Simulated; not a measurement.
A starting guess for CoPdO2:

```
CELL_PARAMETERS angstrom
      1.52652     0.88134     5.75601
     -1.52652     0.88134     5.75601
      0.00000    -1.76267     5.75601
ATOMIC_POSITIONS crystal
  Pd 0.00000 0.00000 0.00000
  Co 0.50000 0.50000 0.50000
  O  0.10660 0.10660 0.10660
  O  0.89340 0.89340 0.89340
```
Starting moments (μB, in the order of the atoms Pd Co O O): 0.0 3.0 0.0 0.0.

Q: What pressure and largest force component does PBE (plane waves, PAW) find here?

A: -5.6 GPa and 4.31 eV/Å.

Q: Cell and atoms are relaxed under the start's symmetry. What changes?

A: The volume shrinks by 9.2 % and the energy changes by -243 meV/atom; space group R-3m. Structure at the end of this first relaxation, on a coarse k-mesh:
```
CELL_PARAMETERS angstrom
      1.43084     0.82610     5.95073
     -1.43084     0.82610     5.95073
      0.00000    -1.65220     5.95073
ATOMIC_POSITIONS crystal
  Pd 0.00000 0.00000 0.00000
  Co 0.50000 0.50000 0.50000
  O  0.11282 0.11282 0.11282
  O  0.88718 0.88718 0.88718
```

The cell was relaxed with PBE under the symmetry of its start. The workflow began spin-polarised and lost its moments. No Hubbard U is applied.

Potentials: the later of the program's two PAW sets.
